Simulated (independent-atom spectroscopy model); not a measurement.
# Ion backscattering of Li₂Ti₃VO₈

Material: Li₂Ti₃VO₈, density 3.718 g/cm³ (from a DFT-relaxed cell). Simulated ion backscattering from a thin film (Rutherford cross sections with L'Ecuyer screening, mean atomic weights, no energy loss or resonances); ideal resolution, and atoms about as light as the ion give no peak.

Input settings:

```yaml
task: "rbs"
elements: ["Li", "Ti", "V", "O"]
counts: [2, 3, 1, 8]
density: 3.718   # g/cm^3
ion: "He"
ion_energy: 2.0   # MeV
scattering_angle: 165   # deg
```

Conditions: 2 MeV ⁴He ions, scattering angle 165°.

```csv
energy (keV),assignment,relative intensity,kinematic factor,cross section (b/sr)
150,Li,0.57,0.0750,0.00550
732,O,31.6,0.3659,0.0757
1438,Ti,100.0,0.7192,0.638
1468,V,36.5,0.7338,0.699
```
